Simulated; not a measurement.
Data:

AlCo (CsCl type, space group No. 221), a = 2.8224 Å, b = 2.8224 Å, c = 2.8224 Å, α = 90.00°, β = 90.00°, γ = 90.00°.

This is the PBEsol-relaxed structure.

Question: All from PBEsol (plane waves, PAW), unless another level is named. Estimate the density of states at the Fermi level.

Answer: 0.32 states/eV per atom (mean over ±0.08 eV).

Question: And the formation energy from the elements (no fitted shifts)?

Answer: -0.62 eV/atom.

Space group Pm-3m (CsCl type). Symmetry was held in the PBEsol relaxation; of distortions, only those at the zone centre were tested. The workflow began spin-polarised and lost its moments. The references are the lowest solids computed at this level, not always the standard phases.

Potentials: the earlier of the program's two PAW sets. The files were generated under PBE; for other functionals the program regenerates the frozen cores, and for LDA and PBEsol the local potential too.
